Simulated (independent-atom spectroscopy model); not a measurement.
Simulated: angle-resolved photoelectron peak ratio of a uniform film on a substrate, with effective attenuation lengths from TPP-2M inelastic mean free paths (nominal band gaps) corrected for elastic scattering by the single-scattering albedo, Dirac-Hartree-Slater cross sections, magic-angle geometry in the dipole approximation. Angles are from the surface normal. Film Cu (8.1 g/cm³) on GaAs (5.32 g/cm³), photon energy 9251.7 eV, peaks Cu 1s (film) and As 2s (substrate).

Attenuation lengths: 0.478 nm for the film peak in the film, 7.78 nm for the substrate peak in the film and 11.0 nm in the substrate.

Problem. The model is R = R∞·[1 − exp(−d/(L_f cos θ))]/exp(−d/(L_s cos θ)), with L_f and L_s the lengths of the film and substrate peaks in the film, and R∞ = 1.399 the ratio of the two bulk signals. How thick is the film?

```
emission angle (°)  film/substrate ratio
                 0                  20.8
                10                  21.7
                20                  24.8
                30                  31.6
                40                  47.5
                45                  63.7
                50                  93.4
                55                   155
```

Solution. d = 21 nm. At normal emission 1 − exp(−d/L_f) = 1.00 and exp(−d/L_s) = 0.0672, which gives R ≈ 20.8.
